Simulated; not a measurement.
# Calculated with an electronic-structure code: CrGe2, settings compared

The input file (plane waves):

```yaml
crystal:
  lattice:
    - [5.974939, 0.0, 0.0]
    - [0.0, 5.375731, 0.0]
    - [0.0, 0.0, 3.14043]
  atoms:
    - { symbol: Cr, position: [0.0, 0.0, 0.0] }
    - { symbol: Cr, position: [0.5, 0.5, 0.5] }
    - { symbol: Ge, position: [0.359, 0.27, 0.0] }
    - { symbol: Ge, position: [0.641, 0.73, 0.0] }
    - { symbol: Ge, position: [0.859, 0.23, 0.5] }
    - { symbol: Ge, position: [0.141, 0.77, 0.5] }
  symmetry: { tolerance: 0.0003 }
kpoints:
  mp_grid: { grid: [3, 4, 6], shift: [0, 0, 0] }
magnetization:
  spin_polarized: false
scf:
  occupations: { method: fermi_dirac, width: 0.0166 }
hamiltonian:
  pseudopotentials: { kind: paw }
  xc: pbe
basis:
  ecutwfc: 420
output:
  forces: true
  stress: true
  eigenvalues: true
```

The command:

```bash
dft run input.yaml --threads 1 --pin off --max-ram 2560MiB --backend cpu --events-out ev --progress --plain --runs-dir out
```

Origin of the cell: a known structure type with other elements, at an estimated volume, so it need not be a known compound.

Output of this run (shortened):

```
Pseudopotentials: kind: paw
Pseudopotential: Cr, paw, valence charge 14, recommended cutoff 420 eV (normal), Cr.paw
Pseudopotential: Ge, paw, valence charge 14, recommended cutoff 420 eV (normal), Ge.paw
Functional definition: PBE
  exchange = pbe_x(kappa = kappa, mu = beta*pi^2/3)
  correlation = pbe_c(beta = beta)
Crystal: 6 atoms, lattice volume = 100.870 Å³
Basis set: ecut = 420 eV, 1977 PW (Γ), exchange–correlation on 80×72×48 points (8 copies of the dense FFT grid, shifted against one another)
Bands: 51, of which v1, the nominal top of the filled ones, is band 42 counted from 1 (41 counted from 0)
Symmetry: 8 space group operations
Space group: Pnnm (ITA 58), of the structure as read, at distance tolerance 1.4e-3 Å
k-points: 24 of 72
[… 4 lines left out …]
Initial density: superposition of atomic densities (neutral atoms: chi_scale 0, normalization atom), corrected by the library's trained network
Functional: x = pbe(κ = 0.804, μ = 0.219515), c = pbe(β = 0.066725)
SCF iter   1: F=—  HF=-23929.283868 eV  Δρ=9.12e-3  dr2=3.54e-2
SCF iter   2: F=—  HF=-23929.268034 eV  Δρ=3.87e-3  dr2=8.06e-3  defer=63
SCF iter   3: F=—  HF=-23929.266211 eV  Δρ=1.11e-3  dr2=9.43e-4  defer=63
SCF iter   4: F=—  HF=-23929.266154 eV  Δρ=2.38e-4  dr2=4.44e-5  defer=63
SCF iter   5: F=—  HF=-23929.266125 eV  Δρ=1.10e-4  dr2=1.21e-5  defer=63
SCF iter   6: F=—  HF=-23929.266123 eV  Δρ=4.34e-5  dr2=1.24e-6  defer=63
SCF iter   7: F=—  HF=-23929.266123 eV  Δρ=1.36e-5  dr2=1.41e-7  defer=63
SCF iter   8: F=-23929.266123 eV  HF=-23929.266123 eV  Δρ=4.81e-6  dr2=2.25e-8
SCF 1 converged in 8 iterations: F = -23929.266123 eV  dr2 = 2.25e-8
SCF converged after 8 iterations
Free energy (F): -23929.266123 eV
Harris-Foulkes:  -23929.266123 eV  (|F-HF|=3.18e-9)
Internal energy: -23929.256256 eV  (E = F + TS)
E sigma→0 (E₀):  -23929.261190 eV
Entropy (-TS):   -0.009867 eV (-1.645 meV/atom)
Fermi energy:    11.724199 eV
--- Per-component energies (eV) ---
  E_band       = -858.186246
  E_kinetic    = 1149.992453
  E_local      = -12553.528543  (includes V_loc(G=0)·N_el)
  E_nonlocal   = 1835.922396
  E_hartree    = 5529.418273
  E_xc         = -587.118265
  E_vxc        = -621.832731  (∫ρ·V_xc dr)
  E_paw        = -10468.578729  (= ΣΔE_a)
  E_vpaw       = -1727.570562  (= ΣTr[D̂ρ^β])
  E_aug_tail   = 0.002106  (compensation charges beyond the density's cutoff)
  E_ewald      = -8835.365947
  E_smearing   = -0.009867  (= −TS)
  Σ components = -23929.266123   (vs F -23929.266123, Δ=0.00e0)
--- Forces (eV/Å), atoms counted from 1 ---
  atom   1  Cr     0.000000    -0.000000     0.000000
  atom   2  Cr    -0.000000    -0.000000    -0.000000
  atom   3  Ge    -2.918162    -3.803358    -0.000000
  atom   4  Ge     2.918162     3.803358     0.000000
  atom   5  Ge    -2.918162     3.803358     0.000000
  atom   6  Ge     2.918162    -3.803358    -0.000000
  max |Σ_I F_I| component: 4.44e-16 eV/Å
--- Stress (GPa, compression-positive) ---
       10.745375      -0.000000       0.000000
       -0.000000      30.826361       0.000000
        0.000000       0.000000      29.263465
  P = ⅓ Tr σ = 23.6117 GPa (236.117 kbar)
```

The same input was run again with these changes:

1. `scf.mixing.algorithm` default → broyden; `scf.mixing.beta` default → 0.3
2. `basis.xc_grid` default → 3
3. `scf.mixing.preconditioner` default → resta; `accuracy` default → low
4. `kpoints.mp_grid.grid` [3, 4, 6] → [1, 1, 1]; `scf.max_iter` default → 75

| run | end | SCF iterations | P (GPa) | max force component (eV/Å) | moment (μB) | ΔE(σ→0) (meV/atom) |
| --- | --- | --- | --- | --- | --- | --- |
| base | converged | 8 | 23.61 | 3.803 | – | 0 |
| 1 | converged | 10 | 23.61 | 3.803 | – | 0.00 |
| 2 | converged | 8 | 23.61 | 3.803 | – | 0.00 |
| 3 | converged | 8 | 23.61 | 3.803 | – | 0.00 |
| 4 | converged | 9 | 14.03 | 2.987 | – | -697.50 |

Energies are compared only where functional, datasets, charge and starting cell are the same.

Not properties of the system: run 4 (one k-point for a small cell).

Caveats of the base run: no spin polarisation, so a magnetic state may lie lower; the k mesh is coarse if the cell is a metal.

The base run took 8.1 s on 1 thread of Arm Neoverse V1, on a shared host, peak memory 0.4 GiB, from the program's own first density.
